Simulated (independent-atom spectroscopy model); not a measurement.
## X-ray reflectivity of MgO / InP

Model calculation of the specular X-ray reflectivity by Parratt recursion with Névot-Croce roughness and Henke factors; no beam divergence or background; θ is the grazing angle of incidence, not 2θ. Photon energy 8047.8 eV; layers from the top.

```tsv
layer	density (g/cm³)	thickness (nm)	roughness of its top (nm)
MgO	3.17	49.8	0.62
InP	4.81	substrate	0.69
```

(θ (°), log₁₀ R): (0.070, 0.00), (0.090, 0.00), (0.110, 0.00), (0.130, -0.01), (0.150, -0.01), (0.170, -0.01), (0.190, -0.01), (0.210, -0.01), (0.230, -0.02), (0.250, -0.03), (0.270, -1.37), (0.290, -0.50), (0.310, -0.65), (0.330, -1.07), (0.350, -1.86), (0.370, -1.24), (0.390, -1.60), (0.410, -2.37), (0.430, -1.74), (0.450, -1.78), (0.470, -2.40), (0.490, -2.42), (0.510, -2.06), (0.530, -2.23), (0.550, -2.85), (0.570, -2.66), (0.590, -2.38), (0.610, -2.56), (0.630, -3.14), (0.650, -2.94), (0.670, -2.67), (0.690, -2.82), (0.710, -3.35), (0.730, -3.26), (0.750, -2.95), (0.770, -3.03), (0.790, -3.50), (0.810, -3.58), (0.830, -3.22), (0.850, -3.23)

The reflectivity stays below one half from 0.27° on. Away from its ends the grid shows 8 minima deeper than 0.02 in log₁₀ R, and log₁₀ R is -3.2 at 0.85°.
